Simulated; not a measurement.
PtC in space group P-6m2 (No. 187; Pt on 1a, C on 1d) under volume change, DFT-PBEsol with PAW potentials, shape and atoms relaxed at each volume.

```json
[
 {"V (Å³/atom)": "9.968", "E − E(relaxed) (meV/atom)": "93.9", "P (GPa)": "33.43"},
 {"V (Å³/atom)": "10.297", "E − E(relaxed) (meV/atom)": "39.2", "P (GPa)": "20.30"},
 {"V (Å³/atom)": "10.626", "E − E(relaxed) (meV/atom)": "9.2", "P (GPa)": "9.24"},
 {"V (Å³/atom)": "10.954", "E − E(relaxed) (meV/atom)": "0.0", "P (GPa)": "0.00"},
 {"V (Å³/atom)": "11.283", "E − E(relaxed) (meV/atom)": "8.0", "P (GPa)": "-7.55"},
 {"V (Å³/atom)": "11.611", "E − E(relaxed) (meV/atom)": "30.1", "P (GPa)": "-13.76"},
 {"V (Å³/atom)": "11.940", "E − E(relaxed) (meV/atom)": "63.8", "P (GPa)": "-18.95"}
]
```

**Question.** What does a third-order Birch–Murnaghan fit give for V₀, B₀ and B′?

**Answer.** V₀ = 10.96 Å³/atom, B₀ = 276 GPa, B′ = 5.2.

The start of the workflow was typed in or built on a structure type; neither database checked (COD, Materials Project) lists it. Its standing as an ambient phase is unchecked. The cell was relaxed with PBEsol under the symmetry of its start. At this level the phase is dynamically unstable (imaginary phonons). No spin polarisation was allowed. Its formation energy is positive at this level, so the cell may be metastable or incomplete. Scalar-relativistic: spin–orbit coupling is off unless named, which matters more the heavier the elements.

Potentials: the earlier of the program's two PAW sets. The files were generated under PBE; for other functionals the program regenerates the frozen cores, and for LDA and PBEsol the local potential too.
